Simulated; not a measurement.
A starting guess for C:

```
CELL_PARAMETERS angstrom
      4.54450     1.24800     0.00000
     -4.54450     1.24800     0.00000
     -0.49731     0.00000     4.07376
ATOMIC_POSITIONS crystal
  C  0.44432 0.55568 0.12674
  C  0.22285 0.77714 0.58097
  C  0.28731 0.71269 0.94044
  C  0.05902 0.94098 0.65259
  C  0.55568 0.44432 0.87326
  C  0.77714 0.22285 0.41903
  C  0.71269 0.28731 0.05956
  C  0.94098 0.05902 0.34741
```

Task: What pressure and largest force component does plane-wave PAW PBEsol find here?

Result: 6.4 GPa and 2.78 eV/Å.

Task: Cell and atoms are relaxed under the start's symmetry. What changes?

Result: The volume grows by 1.8 % and the energy changes by -28 meV/atom; space group C2/m. Structure at the end of this relaxation, on a 10×10×6 k-mesh:
```
CELL_PARAMETERS angstrom
      4.57049     1.25539    -0.00063
     -4.57049     1.25539     0.00063
     -0.50072     0.00000     4.09804
ATOMIC_POSITIONS crystal
  C  0.44278 0.55722 0.12059
  C  0.22860 0.77140 0.58528
  C  0.28577 0.71423 0.94072
  C  0.05819 0.94181 0.65350
  C  0.55722 0.44278 0.87941
  C  0.77140 0.22860 0.41472
  C  0.71423 0.28577 0.05928
  C  0.94181 0.05819 0.34650
```

The start of the workflow was typed in or built on a structure type; the Crystallography Open Database copy checked does not list it. It is not the phase usual at ambient conditions (space group No. 194, 227). The PBEsol relaxation kept the symmetry of its start; whether a distortion lowers the energy is not shown.

Potentials: the later of the program's two PAW sets.
